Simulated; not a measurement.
The relaxed structure here is a generated cell of Si3N4: the first start was made by placing the elements on the sites of a structure type, and the end was not matched to a known phase here, so it may be hypothetical. Known forms of Si3N4 include space group No. 176.

One stationary structure of Si3N4. Space group Im-3m (No. 229), AFLOW prototype A4B3_cI14_229_c_b (as in Pt3O4). Method: r2SCAN (plane waves to 500 eV, PAW, scalar-relativistic).

```xyz
7
Lattice="-2.4717 2.4717 2.4717 2.4717 -2.4717 2.4717 2.4717 2.4717 -2.4717" Properties=species:S:1:pos:R:3 pbc="T T T"
N      1.2359     1.2359     1.2359
N     -1.2359     1.2359     1.2359
N      1.2359    -1.2359     1.2359
N      1.2359     1.2359    -1.2359
Si     2.4717     0.0000     0.0000
Si     0.0000     0.0000     2.4717
Si     0.0000     2.4717     0.0000
```

| Property | Value |
|---|---|
| Volume per atom | 8.63 Å³ |
| Density | 3.86 g/cm³ |
| Band gap | zero (metallic) |
| Density of states at the Fermi level | about 0.46 states/eV/atom (0.05 eV Fermi–Dirac broadening, 13×13×13 k-mesh) |
| Shortest distances | N–Si 2.14 Å; N–N 2.47 Å; Si–Si 2.47 Å |
| k-mesh | 13×13×13 |

Band energies at high-symmetry points (eV from the Fermi level; labels of this space group; no spin-orbit coupling), from −5 eV up to 5.0 eV:

```csv
point,energies
Γ,-4.50 -4.50 -1.63 -1.45 -1.45 -1.45 0.54 0.54 1.71
H,-0.87 -0.87 -0.87 0.22 0.22 0.22 0.43 0.43 0.43
N,-4.83 -4.60 -4.06 -3.49 -2.96 -0.19 -0.07 1.68 2.54 2.79 2.89 4.28
P,-3.35 -3.23 -3.23 -3.23 4.34 4.34 4.34
```

No spin polarisation in the result.

The run could not lose the symmetry of its start, so the end can be a saddle point.

All atoms sit on sites fixed by symmetry, so only the cell could relax.
